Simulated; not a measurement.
TiPbO$_{3}$ (cubic perovskite, Pm-3m), a = b = c = 3.9193 Å, α = β = γ = 90.00°.

Relaxed with PBEsol.

**Question.** Which orbitals make up the states near the band edges in PBEsol in a plane-wave PAW code?

**Answer.** Top 1 eV of the valence band: O 2p 87 %, Pb 6s 9 %. Bottom 1 eV of the conduction band: Ti 3d 86 %, O 2p 10 %. Projections are on Löwdin-orthogonalised atomic valence shells; empty p or d shells of many metals are not among them.

**Question.** Tabulate the density of states.

**Answer.** States/eV per cell of 5 atoms, in 0.25 eV bins, energy from the valence-band maximum.

```csv
E (eV),total,O 2p,Ti 3d,Pb 6p
-7.89,0.71,0.21,0.08,0.01
-7.64,2.65,0.72,0.21,0.04
-7.39,2.77,0.71,0.15,0.05
-7.14,0.98,0.24,0.04,0.02
-6.89,0.48,0.11,0.02,0.01
-6.64,0.25,0.05,0.01,0.00
-6.39,0.12,0.02,0.00,0.00
-6.14,0.03,0.00,0.00,0.00
-5.89,0.00,0.00,0.00,0.00
-5.64,0.11,0.07,0.02,0.02
-5.39,0.43,0.26,0.08,0.08
-5.14,0.73,0.45,0.13,0.13
-4.89,2.09,1.42,0.33,0.16
-4.64,5.04,3.35,1.09,0.25
-4.39,4.35,2.92,0.94,0.29
-4.14,4.50,3.20,0.68,0.40
-3.89,4.47,3.28,0.57,0.39
-3.64,4.81,3.58,0.55,0.34
-3.39,3.11,2.29,0.38,0.20
-3.14,2.62,1.99,0.34,0.11
-2.89,3.43,2.71,0.37,0.10
-2.64,3.73,2.87,0.45,0.13
-2.39,2.25,1.68,0.28,0.08
-2.14,3.04,2.29,0.34,0.10
-1.89,2.95,2.41,0.27,0.08
-1.64,3.78,3.25,0.25,0.08
-1.39,6.40,5.62,0.27,0.12
-1.14,5.92,5.17,0.20,0.10
-0.89,3.57,3.08,0.09,0.05
-0.64,3.62,3.23,0.05,0.04
-0.39,0.90,0.75,0.01,0.01
-0.14,0.14,0.10,0.00,0.00
0.11,0.00,0.00,0.00,0.00
0.36,0.00,0.00,0.00,0.00
0.61,0.00,0.00,0.00,0.00
0.86,0.00,0.00,0.00,0.00
1.11,0.00,0.00,0.00,0.00
1.36,0.00,0.00,0.00,0.00
1.61,0.37,0.01,0.36,0.00
1.86,1.19,0.07,1.10,0.01
2.11,1.47,0.15,1.28,0.03
2.36,1.86,0.23,1.53,0.07
2.61,2.50,0.34,1.92,0.18
2.86,2.92,0.45,2.16,0.25
3.11,4.87,0.84,3.46,0.46
3.36,5.79,1.03,4.12,0.53
3.61,3.20,0.49,2.06,0.53
3.86,1.34,0.21,0.61,0.38
4.11,1.71,0.15,0.76,0.53
4.36,2.66,0.28,0.97,1.02
4.61,2.16,0.31,0.87,0.70
4.86,2.41,0.38,1.14,0.61
5.11,2.43,0.45,0.84,0.93
5.36,3.00,0.61,0.58,1.60
5.61,4.12,0.83,0.86,2.14
5.86,3.25,0.66,0.64,1.76
6.11,3.64,0.70,0.50,2.27
6.36,4.82,0.98,0.84,2.80
```

This is a known high-temperature phase of the composition, computed here at zero pressure and temperature. The PBEsol relaxation kept the symmetry of its start; its stability against distortions is not shown here. No spin polarisation was allowed. Spin–orbit coupling is left out wherever it is not named.

Potentials: the later of the program's two PAW sets.
